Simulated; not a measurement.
Crystals of one structure type (CsCl type), relaxed and computed with plane-wave PAW PBE.

| crystal | a (Å) | ΔH_f (eV/atom) | B₀ by P(V) fit (GPa) |
|---|---|---|---|
| GePd | 3.175 | -0.25 | 117 |
| MoPd | 3.159 | 0.46 | 212 |
| InPd | 3.305 | -0.49 | 110 |
| SbPd | 3.412 | -0.25 | 108 |
| TePd | 3.449 | -0.11 | 102 |

Constructed cells (a structure type filled with these elements, in neither database checked): GePd, CsCl type; SbPd, CsCl type; TePd, CsCl type. Typed or built starts, not in the databases checked: MoPd, CsCl type. All cells were relaxed under the symmetry of their starts (and spin orders); stability against distortions was not tested throughout. Rows with no word on spin ran without spin polarisation. Spin–orbit coupling is left out wherever it is not named.

Potentials: the earlier of the program's two PAW sets.

Formation energies count from the lowest solids of the elements computed at the same level, not from gases.
